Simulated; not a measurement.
Ru2C:
```
CELL_PARAMETERS angstrom
      2.77003     0.00000     0.00000
     -1.38501     2.39892     0.00000
      0.00000     0.00000     4.96495
ATOMIC_POSITIONS crystal
  C  0.00000 0.00000 0.00000
  Ru 0.33333 0.66667 0.26630
  Ru 0.66667 0.33333 0.73370
```

Relaxed with PBEsol. Special points in fractions of this cell's reciprocal vectors: Γ (0.000, 0.000, 0.000); M (0.500, 0.000, 0.000); K (0.333, 0.333, 0.000); A (0.000, 0.000, 0.500); L (0.500, 0.000, 0.500); H (0.333, 0.333, 0.500).

**Question.** List the band energies nearest the Fermi level at these points for plane-wave PAW PBEsol with spin–orbit coupling.

**Answer.** In eV from the Fermi level; about four levels below and three above (degenerate sets whole), none deeper than 8.9 eV; points with the same levels are listed once.

```csv
k,below,above
Γ,-0.90 -0.90 -0.84 -0.84,0.10 0.10 5.08 5.08
M,-3.36 -3.36 -2.48 -2.48,0.13 0.13 0.33 0.33
K,-0.67 -0.67 -0.56 -0.56,2.01 2.01 2.05 2.05
A,-0.51 -0.51 -0.37 -0.37,1.47 1.47 4.09 4.09 4.09 4.09
L,-1.66 -1.66 -1.45 -1.45,0.98 0.98 0.98 0.98
H,-3.16 -3.16 -1.55 -1.55,0.17 0.17 0.19 0.19
```

Space group P-3m1. The cell is a constructed one: a structure type filled with these elements; neither database checked (COD, Materials Project) lists it. Whether it is the stable phase at ambient conditions was not checked. Symmetry was held in the PBEsol relaxation; of distortions, only those at the zone centre were tested. No spin polarisation was allowed.

Potentials: the earlier of the program's two PAW sets. The files were generated under PBE; for other functionals the program regenerates the frozen cores, and for LDA and PBEsol the local potential too.
